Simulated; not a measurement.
A run. Input:

Input:
```yaml
crystal:
  lattice:
    - [-5.1186250005, 0.0, 0.0]
    - [-0.1755873587, -3.0493969128, -7.837853969]
    - [-0.1413209205, -6.7583716713, 0.0]
  atoms:
    - { symbol: Sn, position: [0.7580844729, 0.2689975308, 0.7899541715] }
    - { symbol: Sn, position: [0.2419155271, 0.7310024692, 0.2100458285] }
    - { symbol: P, position: [0.7527727557, 0.8363293158, 0.8837135226] }
    - { symbol: P, position: [0.2472272443, 0.1636706842, 0.1162864774] }
    - { symbol: P, position: [0.7229230117, 0.6873517568, 0.5486768182] }
    - { symbol: P, position: [0.2770769883, 0.3126482432, 0.4513231818] }
    - { symbol: O, position: [0.8226732538, 0.522126528, 0.713806505] }
    - { symbol: O, position: [0.1773267462, 0.477873472, 0.286193495] }
    - { symbol: O, position: [0.9646076302, 0.2164838999, 0.0594466664] }
    - { symbol: O, position: [0.0353923698, 0.7835161001, 0.9405533336] }
    - { symbol: O, position: [0.904105935, 0.7597043406, 0.3584076752] }
    - { symbol: O, position: [0.095894065, 0.2402956594, 0.6415923248] }
    - { symbol: O, position: [0.7144273695, 0.8273781989, 0.655313798] }
    - { symbol: O, position: [0.2855726305, 0.1726218011, 0.344686202] }
    - { symbol: O, position: [0.691198542, 0.0195756322, 0.8513194197] }
    - { symbol: O, position: [0.308801458, 0.9804243678, 0.1486805803] }
    - { symbol: O, position: [0.562466373, 0.7135694466, 0.0370103836] }
    - { symbol: O, position: [0.437533627, 0.2864305534, 0.9629896164] }
    - { symbol: O, position: [0.5561458246, 0.3252685851, 0.515983381] }
    - { symbol: O, position: [0.4438541754, 0.6747314149, 0.484016619] }
kpoints:
  mp_grid: { grid: [6, 4, 5] }
hamiltonian:
  xc: r2scan
  pseudopotentials: { kind: paw }
scf:
  occupations: { method: gaussian, width: 0.01 }
relax:
  f_tol: 0.01
  max_steps: 60
  cell: { stress_tol: 0.015 }
output: { eigenvalues: true }
```

Output (shortened):

```
Pseudopotential: Sn, paw, valence charge 14
Pseudopotential: P, paw, valence charge 5
Pseudopotential: O, paw, valence charge 6
Functional definition: r2SCAN
Crystal: 20 atoms, lattice volume = 271.139 Å³
Basis set: ecut = 500 eV, 6903 PW (Γ), exchange–correlation on 160×256×200 points (64 copies of the dense FFT grid, shifted against one another)
Bands: 86, of which v1, the nominal top of the filled ones, is band 66 counted from 1 (65 counted from 0)
Symmetry: 2 space group operations
Space group: P-1 (ITA 2), of the structure as read, at distance tolerance 6.5e-5 Å
k-points: 62 of 120
SCF 1 converged in 8 iterations: F = -23082.459687 eV  dr2 = 2.62e-8
relax step   1: F+E_penalty+E_count = -23082.45968717 eV  Δ(F+E_penalty+E_count) = +0.000e0 eV  max|allowed force component| = 1.366e-2 eV/Å  Δτ_max = 0.0000 Å  P = -0.015 GPa  Ω = 271.139 Å³  (8 SCF iters, dr2 threshold 1.00e-7 eV, accepted)
Crystal: 20 atoms, lattice volume = 271.114 Å³
SCF 2 converged in 5 iterations: F = -23082.459729 eV  dr2 = 7.64e-9
relax step   2: F+E_penalty+E_count = -23082.45972867 eV  Δ(F+E_penalty+E_count) = -4.150e-5 eV  max|allowed force component| = 8.134e-3 eV/Å  Δτ_max = 0.0010 Å  P = -0.009 GPa  Ω = 271.114 Å³  energy of the carried Pulay correction = +1.180e-5 eV  (5 SCF …
Crystal: 20 atoms, lattice volume = 271.095 Å³
Basis set: ecut = 500 eV, 6901 PW (Γ), exchange–correlation on 160×256×200 points (64 copies of the dense FFT grid, shifted against one another)
SCF 3 converged in 6 iterations: F = -23082.459753 eV  dr2 = 4.86e-10
relax step   3: F+E_penalty+E_count = -23082.45975279 eV  Δ(F+E_penalty+E_count) = -2.412e-5 eV  max|allowed force component| = 5.654e-3 eV/Å  Δτ_max = 0.0007 Å  P = +0.000 GPa  Ω = 271.095 Å³  energy of the carried Pulay correction = +2.049e-5 eV  (6 SCF …
Crystal: 20 atoms, lattice volume = 271.095 Å³
SCF 4 converged in 5 iterations: F = -23082.459730 eV  dr2 = 8.23e-12
relax step   4: F+E_penalty+E_count = -23082.45972975 eV  Δ(F+E_penalty+E_count) = +2.304e-5 eV  max|allowed force component| = 5.646e-3 eV/Å  Δτ_max = 0.0000 Å  P = +0.000 GPa  Ω = 271.095 Å³  stress off target by 7.95e-3 GPa  SCF on the basis re-selected at …
SCF converged after 5 iterations
Stability not checked: this state was not tested for a lower state beside it, because too few of the mixer's solves of this state at the end of the SCF gave a …
Free energy (F): -23082.459730 eV
Harris-Foulkes:  -23082.459730 eV  (|F-HF|=1.82e-11)
Internal energy: -23082.459730 eV  (E = F + TS)
E sigma→0 (E₀):  -23082.459730 eV
Fermi energy:    5.242153 eV
--- Per-component energies (eV) ---
  E_band       = -877.057253
  E_kinetic    = 3195.381207
  E_local      = -10329.567957  (includes V_loc(G=0)·N_el)
  E_nonlocal   = 726.895490
  E_hartree    = 4349.179317
  E_xc         = -2009.613358
  E_vxc        = -1956.596245  (∫ρ·V_xc dr)
  E_paw        = -12902.414441  (= ΣΔE_a)
  E_vpaw       = -1336.894736  (= ΣTr[D̂ρ^β])
  E_aug_tail   = 0.014930  (compensation charges beyond the density's cutoff)
  E_vtau       = 125.351328  (kinetic-family band-sum trace: ∫τ·v_τ [+ j·A + Jᵃ·Aᵃ] dr)
  E_ewald      = -6112.995016
  E_core_change = 0.660098  (= ΣΔE_core)
  E_smearing   =  0.000000  (= −TS)
  E_closure    = 0.000000  (closes the sum)
  Σ components = -23082.459730   (vs F -23082.459730, Δ=0.00e0)
--- Forces (eV/Å), atoms counted from 1 ---
  atom   1  Sn    -0.00110670    -0.00166081    -0.00049307
  atom   2  Sn     0.00110670     0.00166081     0.00049307
  atom   3  P      0.00120550     0.00401015    -0.00481463
  atom   4  P     -0.00120550    -0.00401015     0.00481463
  atom   5  P      0.00047683     0.00204346    -0.00036226
  atom   6  P     -0.00047683    -0.00204346     0.00036226
  atom   7  O     -0.00032738     0.00117980     0.00087183
  atom   8  O      0.00032738    -0.00117980    -0.00087183
  atom   9  O      0.00192447     0.00094350    -0.00021018
  atom  10  O     -0.00192447    -0.00094350     0.00021018
  atom  11  O     -0.00022848    -0.00021726    -0.00161387
  atom  12  O      0.00022848     0.00021726     0.00161387
  atom  13  O     -0.00017682    -0.00405719     0.00564650
  atom  14  O      0.00017682     0.00405719    -0.00564650
  atom  15  O      0.00096830     0.00022945     0.00139435
  atom  16  O     -0.00096830    -0.00022945    -0.00139435
  atom  17  O     -0.00063284    -0.00129572     0.00152775
  atom  18  O      0.00063284     0.00129572    -0.00152775
  atom  19  O      0.00002048     0.00108447    -0.00067391
  atom  20  O     -0.00002048    -0.00108447     0.00067391
  max |Σ_I F_I| component: 0.00e0 eV/Å
--- Stress (GPa, compression-positive) ---
        0.004145      -0.003551       0.003530
       -0.003553      -0.002243      -0.002796
        0.003532      -0.002797      -0.000747
  P = ⅓ Tr σ = 0.0004 GPa (0.004 kbar)
--- Band table (eV; the first three rows and the last of 62) ---
  k-point 0: bands = ["-19.3918", "-19.3383", "-18.3492", "-18.3373", "-18.3311", "-18.0358", "-17.9754", "-17.9207", "-17.4693", "-17.4649", "-17.4613", "-17.4610", "-17.4516", "-17.4442", "-16.9299", "-16.6038", "-16.0891", "-15.9982", "-15.9928", …
  k-point 1: bands = ["-19.3595", "-19.3069", "-18.4426", "-18.3390", "-18.3320", "-18.2499", "-17.8729", "-17.8497", "-17.4695", "-17.4660", "-17.4618", "-17.4586", "-17.4515", "-17.4441", "-16.8460", "-16.5267", "-16.1762", "-16.0101", "-15.9853", …
  k-point 2: bands = ["-19.2895", "-19.2547", "-18.5520", "-18.4800", "-18.3392", "-18.3319", "-17.8187", "-17.7976", "-17.4692", "-17.4675", "-17.4619", "-17.4565", "-17.4515", "-17.4440", "-16.6495", "-16.4650", "-16.2496", "-16.0955", "-15.9644", …
  k-point 61: bands = ["-19.3352", "-19.3208", "-18.5839", "-18.5468", "-18.1655", "-18.1533", "-17.6678", "-17.6604", "-17.4660", "-17.4610", "-17.4578", "-17.4548", "-17.4492", "-17.4415", "-16.4659", "-16.4591", "-16.3696", "-16.3019", "-16.0328", …
--- Relaxed structure (3 steps of the walk, 3 accepted, 1 SCFs on fresh bases) ---
  F+E_penalty+E_count = -23082.45972975 eV   max|allowed force component| = 5.646e-3 eV/Å   (the final SCF, on the basis selected at the relaxed cell)
  cell:  # Å, volume = 271.0952 Å³
    - [-5.117973829458782, -0.0005618661557712527, 0.00025470310708789146]
    - [-0.17550973819817767, -3.051339170582, -7.8374056901600335]
    - [-0.14204480166318678, -6.759066969223207, -0.0013866278821337281]
  atoms:
    - { symbol: Sn, position: [0.7581233919480164, 0.26900568318833595, 0.7899430603438669] }
    - { symbol: Sn, position: [0.24187660805198363, 0.730994316811664, 0.21005693965613287] }
    - { symbol: P, position: [0.752785819547157, 0.836350718789186, 0.8836816810064296] }
    - { symbol: P, position: [0.2472141804528431, 0.16364928121081382, 0.11631831899356992] }
    - { symbol: P, position: [0.7229008981680585, 0.68745166032702, 0.5486196232718885] }
    - { symbol: P, position: [0.27709910183194136, 0.31254833967297985, 0.45138037672811127] }
    - { symbol: O, position: [0.8226158339074506, 0.5221828871969116, 0.7136835415679947] }
    - { symbol: O, position: [0.1773841660925493, 0.4778171128030884, 0.2863164584320049] }
    - { symbol: O, position: [0.96453317336291, 0.2163772295674504, 0.05953389165426605] }
    - { symbol: O, position: [0.03546682663708987, 0.7836227704325494, 0.9404661083457337] }
    - { symbol: O, position: [0.9040979940784073, 0.7599171435417886, 0.35833573917734224] }
    - { symbol: O, position: [0.09590200592159269, 0.24008285645821112, 0.6416642608226574] }
    - { symbol: O, position: [0.7144120015617016, 0.8273793936474118, 0.6553340175779756] }
    - { symbol: O, position: [0.28558799843829835, 0.1726206063525881, 0.3446659824220243] }
    - { symbol: O, position: [0.6911298735245257, 0.01959898816292358, 0.8512706052993635] }
    - { symbol: O, position: [0.3088701264754743, 0.9804010118370762, 0.14872939470063612] }
    - { symbol: O, position: [0.5625679655684589, 0.7135109316508148, 0.03713052247975185] }
    - { symbol: O, position: [0.4374320344315412, 0.2864890683491849, 0.9628694775202481] }
    - { symbol: O, position: [0.5562137589397986, 0.3251336609760205, 0.5159898813515699] }
    - { symbol: O, position: [0.4437862410602015, 0.6748663390239793, 0.4840101186484297] }
```

Cost: about 19 core-minutes (a rough figure) on shared cores.

The first step of the workflow began from a Materials Project structure, measured or hypothetical; the Crystallography Open Database copy checked does not list it. COD files the formula under space group No. 205. This triclinic (P-1) cell of SnP₂O₇ is thus a different structure from that cubic one, and may be hypothetical. Its standing as an ambient phase is unchecked. The cell was relaxed with r²SCAN under the symmetry of its start; whether a distortion lowers the energy is not shown. Scalar-relativistic: spin–orbit coupling is off unless named, which matters more the heavier the elements.

Potentials: the later of the program's two PAW sets.

The program is a plane-wave DFT code.
